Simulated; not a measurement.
Here is the system:

Te2Ru:
```yaml
crystal:
  lattice:
    - [5.34732, 0.00000, 0.00000]
    - [0.00000, 6.46695, 0.00000]
    - [0.00000, 0.00000, 4.06768]
  atoms:
    - { symbol: Ru, position: [0.00000, 0.00000, 0.00000] }
    - { symbol: Ru, position: [0.50000, 0.50000, 0.50000] }
    - { symbol: Te, position: [0.22156, 0.36645, 0.00000] }
    - { symbol: Te, position: [0.77844, 0.63355, 0.00000] }
    - { symbol: Te, position: [0.72156, 0.13355, 0.50000] }
    - { symbol: Te, position: [0.27844, 0.86645, 0.50000] }
```

This is the PBE-relaxed structure. x, y and z are the axes in which the lattice vectors are written.

Question: All from PBE in a plane-wave PAW code, unless another level is named. Estimate the band gap.

Answer: 0.28 eV (indirect).

Question: What about the hole effective mass?

Answer: 0.32, 0.32, 0.81 mₑ (principal values).

Question: And the smallest direct gap on the standard path?

Answer: 1.03 eV.

Question: And the weight of the conduction-edge state by species (Voronoi cells)?

Answer: Ru 80 %, Te 20 %.

Question: And the conduction-band minimum?

Answer: at T (k = 0.000, 0.500, 0.500).

Question: Give the valence-band maximum.

Answer: on the Γ–X line, 70 % of the way from Γ (k = 0.352, 0.000, 0.000).

Space group Pnnm. The workflow started from an entry of the Crystallography Open Database (COD), which files this formula under 2 space groups. Whether it is the stable phase at ambient conditions was not checked. The PBE relaxation kept the symmetry of its start; its stability against distortions is not shown here. No spin polarisation was allowed. Spin–orbit coupling is left out wherever it is not named.

Potentials: the later of the program's two PAW sets.
